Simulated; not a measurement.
## Computed properties of Y

Y:
Space group Fd-3m, origin choice 1 (No. 227); a = 6.8306 Å, b = 6.8306 Å, c = 6.8306 Å, α = 90.00°, β = 90.00°, γ = 90.00°

```
atom  site  symmetry       x       y       z
----  ----  --------  ------  ------  ------
Y       8b      -43m  0.5000  0.5000  0.5000
```
(The calculation used a cell of 2 atoms; values per cell refer to that cell.)

Space group Fd-3m (No. 227), diamond; conventional cell a = 6.8306 Å, b = 6.8306 Å, c = 6.8306 Å, α = 90.00°, β = 90.00°, γ = 90.00°.

Method: PBEsol (plane waves, PAW). Geometry: relaxed at this level of theory. Other levels are named where they apply.

### Cell and energy

```
Item                 Result
---------------  ----------
Volume per atom    39.84 Å³
Density          3.71 g/cm³
```

### Electronic structure

```
Item                                                                       Result
------------------------------------  -------------------------------------------
Electronic character                                            metallic (no gap)
Density of states at the Fermi level  2.0 states/eV per atom (mean over ±0.08 eV)
Gap with spin–orbit coupling                                      none (metallic)
```

### Mechanics

```
Quantity                                                                Value
-------------------------------------  --------------------------------------
Elastic constants (relaxed ions, GPa)     C11 = -19.0, C12 = 29.6, C44 = -131
Mechanical stability                   unstable (C has a negative eigenvalue)
```

### Phonons

```
Property                                       Result
-----------------------------  ----------------------
Highest zone-centre frequency                10.5 meV
Zone-centre stability          no imaginary mode at Γ
```

The start of the workflow was typed in or built on a structure type; neither database checked (COD, Materials Project) lists it. It is not the phase usual at ambient conditions (space group No. 194). Symmetry was held in the PBEsol relaxation. The run is not spin-polarised. The volume moved by -24 % from the start of the relaxation. As this level gives no gap, shear constants depend on the k-mesh and smearing (Fermi–Dirac, 0.1 eV here). As this level gives no gap, phonon frequencies hold no LO–TO term and depend on the k-mesh and smearing (Fermi–Dirac, 0.1 eV here). Spin–orbit coupling is left out wherever it is not named.

Potentials: the earlier of the program's two PAW sets. The files were generated under PBE; for other functionals the program regenerates the frozen cores, and for LDA and PBEsol the local potential too.
